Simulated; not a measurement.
BaO (rock salt, Fm-3m), r²SCAN (plane waves, PAW): ε∞ = 3.88, cell volume 42.60 Å³. Infrared-active transverse modes:

```json
[
 {"ω_TO (cm⁻¹)": "103.5", "oscillator strength S_xx (e²/amu)": "0.5128"}
]
```

Question: Compute the static dielectric constant.

Answer: Each mode adds (4.921e7/V) S/ω²: 55.34. So ε0 = 59.2.

Question: What LO frequency does the Lyddane–Sachs–Teller relation give?

Answer: ω_LO = ω_TO √(ε0/ε∞) = 404 cm⁻¹.

The cell was relaxed with r²SCAN under the symmetry of its start; phonons on a q-mesh show no instability. Scalar-relativistic: spin–orbit coupling is off unless named, which matters more the heavier the elements.

Potentials: the later of the program's two PAW sets.
